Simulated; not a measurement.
FeCo (CsCl type, Pm-3m) under volume change, r²SCAN in a plane-wave PAW code, scaled uniformly.

```tsv
V (Å³/atom)	E − E(relaxed) (meV/atom)	P (GPa)
10.405	68.5	23.09
10.748	28.8	14.21
11.091	6.8	6.52
11.434	0.0	0.00
11.777	6.0	-5.50
12.120	23.0	-10.21
12.463	49.3	-14.22
```

Q: What does a third-order Birch–Murnaghan fit give for V₀, B₀ and B′?

A: V₀ = 11.44 Å³/atom, B₀ = 199 GPa, B′ = 4.3.

Symmetry was held in the r²SCAN relaxation. Magnetic state: ferromagnetic, chosen from 5 collinear starts compared on coarse meshes (ties went to the first, and starts can fall back to one state), not a proven ground state. Textbook magnetic order: ferromagnetic. Other orbital occupations within this spin state were not tried.

Potentials: the later of the program's two PAW sets.
